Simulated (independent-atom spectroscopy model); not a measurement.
Simulated: specular X-ray reflectivity by Parratt recursion with Névot-Croce roughness and Henke factors; no beam divergence or background; θ is the grazing angle of incidence, not 2θ. Photon energy 10000 eV (λ = 1.2398 Å).

Q: A film of Ru lies on SrTiO₃ (density 5.12 g/cm³, roughness 0.93 nm). What thickness, density and surface roughness give this curve?

(θ (°), log₁₀ R): (0.100, -0.01), (0.150, -0.02), (0.200, -0.03), (0.250, -0.04), (0.300, -0.07), (0.350, -0.15), (0.400, -0.47), (0.450, -1.58), (0.500, -1.44), (0.550, -1.44), (0.600, -1.90), (0.650, -2.64), (0.700, -2.43), (0.750, -2.32), (0.800, -2.53), (0.850, -3.02), (0.900, -3.37), (0.950, -3.19), (1.000, -3.17), (1.050, -3.38), (1.100, -3.76), (1.150, -4.02), (1.200, -3.95), (1.250, -3.96), (1.300, -4.13), (1.350, -4.43), (1.400, -4.65), (1.450, -4.69), (1.500, -4.73), (1.550, -4.88), (1.600, -5.11), (1.650, -5.31), (1.700, -5.42), (1.750, -5.50), (1.800, -5.64), (1.850, -5.83), (1.900, -6.02), (1.950, -6.16), (2.000, -6.28), (2.050, -6.42)

A: The curve was made with thickness 13.2 nm, density 11.76 g/cm³ and roughness 0.64 nm. In a fit the fringe spacing fixes the thickness, the fringe contrast, and the critical angle where the film's is the higher one, the density, and the decay at high angle the roughness. Three successive clear minima on this grid, from 0.65° to 1.15°, give λ/(2Δsin θ) ≈ 14 nm without a refraction correction.
